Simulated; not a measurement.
Two inputs for SrTiSi₂O₇

Cell: a Materials Project structure (computed, not necessarily an observed phase), taken as it stands.

```cif
data_SrTiSi2O7
_symmetry_space_group_name_H-M 'Cmcm'
_symmetry_Int_Tables_number 63
_cell_length_a 5.4114
_cell_length_b 14.6917
_cell_length_c 7.1484
_cell_angle_alpha 90.000
_cell_angle_beta 90.000
_cell_angle_gamma 90.000
loop_
_atom_site_label
_atom_site_type_symbol
_atom_site_symmetry_multiplicity
_atom_site_Wyckoff_symbol
_atom_site_fract_x
_atom_site_fract_y
_atom_site_fract_z
Sr Sr 4 c 0.5000 0.3012 0.7500
Ti Ti 4 c 0.5000 0.3910 0.2500
Si Si 8 f 0.5000 0.1084 0.4750
O9 O 4 c 0.5000 0.8614 0.7500
O10 O 4 c 0.5000 0.5053 0.2500
O11 O 16 h 0.2502 0.8465 0.0616
O17 O 4 b 0.5000 0.0000 0.5000
```

One atom of each set is listed; the run and its k-mesh use a cell of 22 atoms with edges of 7.83, 7.83, 7.15 Å.

Reference run. The numbers come from a DFT calculation (PBE, plane waves and PAW, scalar-relativistic, 420 eV cutoff, Γ-centred 5×5×4 k-points, Fermi–Dirac smearing 0.02 eV).

(1) The input is changed as follows: `basis.ecutwfc`: not typed → 250 eV; `scf.occupations.width`: 0.02 → not typed; `scf.occupations.method`: fermi_dirac → tetrahedron_uncorrected; `scf.mixing.preconditioner`: not typed → kerker. What happens to V_zz (10²¹ V/m²) and η?

Answers

(1) 

```
site  V_zz reference  η reference  V_zz changed  η changed
  Sr           -4.32         0.08         -4.43       0.15
  Ti           -1.84         0.32         -1.04       0.47
  Si            2.33         0.83          2.40       0.84
  O9            8.58         0.08          7.59       0.08
 O10           -0.53         0.80          0.37       0.78
 O11            5.48         0.14          4.87       0.15
 O17           10.13         0.19          9.02       0.18
```

The largest change of V_zz along a kept axis is on O17, from 10.13 to 9.02. In per cent, |V_zz| changes by +2 on Sr, -44 on Ti, +3 on Si, -12 to -11 on O (all sites that start above 0.5, bar those whose gradient vanishes or changes sign or whose main axis turns by over 40°). On O10 the largest principal value lies along another axis in the second run, so the two V_zz can't be compared directly. SCF iterations: 9 and 12. New warnings: band table not solved further, cutoff below recommended. In the changed run the cutoff of 250 eV lies below the one recommended for these PAW files, so its values aren't converged ones.

On the reference run: The largest force is 0.4 eV/Å, so the atoms aren't at the calculated equilibrium and relaxing them would move these values. Without spin–orbit coupling (the program notes it for Sr) the gradients can shift by some per cent, and by up to a factor of two, as the program warns.

Of two timed runs behind this (inputs of 22 atoms), the shorter needed 17 s of wall time and the longer 39 s, on one thread of Intel Xeon Platinum 8488C (Sapphire Rapids). Launch command: `dft run input.yaml --threads 1 --pin off --max-ram 2560MiB --backend cpu --events-out ev --progress --plain --runs-dir out`. The hosts were shared, and the program was a development build.
